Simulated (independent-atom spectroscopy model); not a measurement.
# Cs₂P₃: calculated X-ray and electron spectroscopy data

Density 3.376 g/cm³ (from a cell in the Crystallography Open Database); formula mass 359 g/mol; mass fractions Cs 74.1 %, P 25.9 %.

**Photon attenuation.** Mixture-rule values, computed from tabulated elemental coefficients (Elam et al. 2002): photoabsorption, coherent and incoherent scattering.

```csv
hν (keV),μ/ρ (cm²/g),half-value layer (mm),photo (%),coherent (%),incoherent (%)
4.68,290.6,0.00707,98.5,1.5,0.0
8.048,254.0,0.00808,98.9,1.1,0.0
9.79,151.5,0.0135,98.4,1.6,0.0
10,143.3,0.0143,98.3,1.6,0.0
15,48.45,0.0424,96.7,3.1,0.2
30,7.486,0.274,90.4,8.2,1.5
80,2.903,0.707,91.4,4.5,4.1
356,0.1333,15.4,30.1,6.4,63.5
431,0.1090,18.8,22.3,5.4,72.4
661.7,0.07723,26.6,11.0,3.3,85.7
```

**X-ray fluorescence.** Simulated primary fluorescence of a thick homogeneous sample (Sherman equation, xraylib cascade cross sections); no secondary enhancement or detector response. Only a fixed set of main lines is modelled (Kα, Kβ; from Sc Lℓ, Lη, Lα, Lβ1-4,6,15, Lγ1-3; from Gd Mα and Mβ, which are rough), and Siegbahn partners within 80 eV are merged at their weighted mean. Lines under 1 keV or 0.3 % are left out.

Conditions: 8.048 keV photons, incidence 45°, take-off 45° from the surface.

```csv
energy (keV),assignment,relative intensity,depth (μm)
2.010,"P Kα1,2",4.1,1.1
3.795,Cs Lℓ,3.1,2.8
4.142,Cs Lη,1.4,3.2
4.285,"Cs Lα1,2",100.0,3.4
4.620,Cs Lβ1,60.9,3.8
4.690,"Cs Lβ3,4",21.3,3.9
4.781,Cs Lβ6,0.99,4.0
4.935,"Cs Lβ2,15",18.6,4.1
5.281,Cs Lγ1,7.0,2.8
5.549,"Cs Lγ2,3",3.1,2.5
```

The depth is the 1/e sampling depth of each line in this geometry.

**Electron-excited X-ray lines.** Line intensities are computed for a thin foil, without absorption or detector efficiency. Only a fixed set of main lines is modelled (Kα, Kβ; from Sc Lℓ, Lη, Lα, Lβ1-4,6,15, Lγ1-3; from Gd Mα and Mβ, which are rough), and Siegbahn partners within 80 eV are merged at their weighted mean. Lines under 0.5 % are left out.

Conditions: 100 keV beam, spectrum up to 20 keV.

```tsv
energy (keV)	assignment	relative intensity
2.010	P Kα1,2	100.0
2.136	P Kβ1,3	4.4
3.795	Cs Lℓ	2.5
4.142	Cs Lη	0.80
4.285	Cs Lα1,2	64.8
4.620	Cs Lβ1	28.8
4.690	Cs Lβ3,4	11.4
4.781	Cs Lβ6	0.55
4.935	Cs Lβ2,15	9.9
5.281	Cs Lγ1	4.5
5.549	Cs Lγ2,3	2.5
```
